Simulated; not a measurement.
## Computed energy over volume and axial ratio: HfO2 (rutile)

HfO$_{2}$ (rutile)

Space group P4₂/mnm (No. 136); a = 4.830 Å, b = 4.830 Å, c = 3.210 Å, α = 90.00°, β = 90.00°, γ = 90.00°

```
atom  site  symmetry       x       y       z
----  ----  --------  ------  ------  ------
Hf      2a      m.mm  0.0000  0.0000  0.0000
O       4f      m.2m  0.3050  0.3050  0.0000
```

The relaxed cell is deformed in two ways at once: its volume V is scaled, and at that volume it is stretched along z (the c axis of the conventional cell) so that c/a changes. Fractional atomic positions are held.

These are PBEsol (plane waves to 420 eV, PAW, scalar-relativistic) values and carry that method's errors. k mesh 7×7×10 (Γ-centred), Fermi-Dirac smearing 0.05 eV. Energies are smeared free energies. Compression counts positive. As the atoms are clamped, bonds stretch with the cell, which overstates energies and stresses. HfO2 is run without spin polarisation. HfO2 was relaxed with its symmetry unable to fall. Spin-orbit coupling is left out, though Hf is heavy. This structure of HfO2 comes from the Materials Project and wasn't matched to a measured cell, so whether it has been observed is unchecked; the measured ambient cells at hand have space group No. 14 or 225. The zero of ΔE is the relaxed starting cell.

ΔE (eV/atom), with V/V₀ across and (c/a)/(c/a)₀ down:

```csv
(c/a)/(c/a)₀ \ V/V₀,0.960,0.973,0.987,1.000,1.013,1.027,1.040
0.960,0.0348,0.0238,0.0166,0.0129,0.0124,0.0150,0.0204
0.973,0.0251,0.0150,0.0086,0.0056,0.0059,0.0092,0.0153
0.987,0.0187,0.0093,0.0036,0.0014,0.0023,0.0062,0.0130
1.000,0.0153,0.0067,0.0016,0.0000,0.0015,0.0061,0.0133
1.013,0.0149,0.0068,0.0024,0.0013,0.0034,0.0084,0.0162
1.027,0.0172,0.0097,0.0058,0.0052,0.0077,0.0132,0.0214
1.040,0.0221,0.0150,0.0116,0.0114,0.0144,0.0202,0.0288
```

σxx (GPa), with V/V₀ across and (c/a)/(c/a)₀ down:

```
(c/a)/(c/a)₀ \ V/V₀  0.960  0.973  0.987  1.000  1.013  1.027  1.040
-------------------  -----  -----  -----  -----  -----  -----  -----
0.960                  7.0    3.7    0.7   -2.1   -4.7   -7.2   -9.5
0.973                  7.7    4.5    1.4   -1.4   -4.1   -6.5   -8.8
0.987                  8.5    5.2    2.1   -0.7   -3.4   -5.9   -8.2
1.000                  9.3    6.0    2.9    0.0   -2.7   -5.2   -7.5
1.013                 10.1    6.8    3.6    0.7   -2.0   -4.5   -6.8
1.027                 10.9    7.6    4.4    1.5   -1.2   -3.8   -6.1
1.040                 11.8    8.4    5.3    2.3   -0.4   -3.0   -5.4
```

Summary:

The modulus against c/a change at fixed volume, (3/4V)·∂²E/∂(ln c/a)² (fit, atoms clamped) comes out as 146 GPa, an upper bound as the atoms could relax. Lowest place on the grid: V/V₀ = 1.000, (c/a)/(c/a)₀ = 1.000 (0.0 meV/atom). Highest place on the grid: V/V₀ = 0.960, (c/a)/(c/a)₀ = 0.960 (34.8 meV/atom).

(A scan under strain: stresses follow from slopes of the energy per volume, elastic moduli from its curvatures.)
